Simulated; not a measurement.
NaNbO3 (cubic perovskite)

```
CELL_PARAMETERS angstrom
      3.94835     0.00000     0.00000
      0.00000     3.94835     0.00000
      0.00000     0.00000     3.94835
ATOMIC_POSITIONS crystal
  Na 0.00000 0.00000 0.00000
  Nb 0.50000 0.50000 0.50000
  O  0.50000 0.50000 0.00000
  O  0.00000 0.50000 0.50000
  O  0.50000 0.00000 0.50000
```

The volume is varied about the relaxed value V₀ at fixed cell shape. Symmetry pins the atoms to their sites.

Level of theory: r2SCAN (plane waves to 500 eV, PAW, scalar-relativistic). k mesh 8×8×8 (Γ-centred), Fermi-Dirac smearing 0.05 eV. E stands for the smeared free energy. Compression counts positive. NaNbO3 is run without spin polarisation. NaNbO3 was relaxed with its symmetry unable to fall. This is a high-temperature form of NaNbO3. ΔE is measured from the relaxed starting cell.

```
V (Å³/atom)  ΔE (meV/atom)
-----------  -------------
11.572                30.7
11.757                16.8
11.941                 7.3
12.126                 1.8
12.311                 0.0
12.495                 1.7
12.680                 6.5
12.865                14.3
13.049            withheld
```

Q: Fit a third-order Birch-Murnaghan form (E₀, V₀, B₀, B₀′ free) to the given rows and predict ΔE at V = 13.049.

A: Least squares on the 8 given rows: ΔE = E₀ + (9V₀B₀/16)·y²·[2 + (B₀′ − 4)y], y = (V₀/V)^(2/3) − 1, with V₀ = 12.311 Å³/atom, B₀ = 198.6 GPa (160.2 GPa = 1 eV/Å³; the term in eV is multiplied by 1000), B₀′ = 4.29, E₀ = 0.02 meV/atom; root-mean-square residual 0.02 meV/atom. At 13.049 the fit gives 24.8 meV/atom; the calculation gives 24.8 meV/atom, the same to the digits shown. For the pressure the fit gives -10.2 GPa against the computed -10.2 GPa.

(Under strain, the slope of the energy per volume gives the stress and its curvature an elastic modulus.)
